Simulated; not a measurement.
Input:

Relaxed Al$_{2}$Cu (Al2Cu type, space group I4/mcm):

```
CELL_PARAMETERS angstrom
     -3.00102     3.00102     2.40723
      3.00102    -3.00102     2.40723
      3.00102     3.00102    -2.40723
ATOMIC_POSITIONS crystal
  Al 0.65893 0.15893 0.81786
  Al 0.84107 0.65893 0.50000
  Al 0.15893 0.34107 0.50000
  Al 0.34107 0.84107 0.18214
  Cu 0.25000 0.25000 0.00000
  Cu 0.75000 0.75000 0.00000
```

In this cell atom 1 (Al, nearest neighbour Cu at 2.559 Å; its periodic images, 4.8 Å or more away, move with it) is moved by s towards the nearest neighbour, unit vector (0.800, -0.373, -0.470); all other atoms and the cell stay fixed.

These are PBEsol (plane waves to 420 eV, PAW, scalar-relativistic) values and carry that method's errors. k mesh 10×10×10 (Γ-centred), Fermi-Dirac smearing 0.05 eV. Energies are smeared free energies. With partly filled bands, energies and forces of such displacements shift with the k mesh and the smearing. Al2Cu is run without spin polarisation. Al2Cu was relaxed with its symmetry unable to fall. The PAW data are the program's earlier set. ΔE is measured from the undisplaced structure.

The scan covers s from -0.260 to 0.260 Å in 11 points.

Q: Is this a single well or a double well?

A: A single well with its minimum at or next to zero displacement.

Q: Is the energy the same for displacements of ±0.260 Å, and if not, which side lies higher?

A: Not even: the positive side lies higher at ±0.260 Å. With its periodic images moving along, the atom's site symmetry in this cell is mm2.

Q: What is the force constant k = d²E/ds² of this move at s = 0?

A: 5.92 eV/Å².

(For displaced atoms, the force is minus the slope of the energy, and its curvature is a force constant, which sets phonon frequencies.)
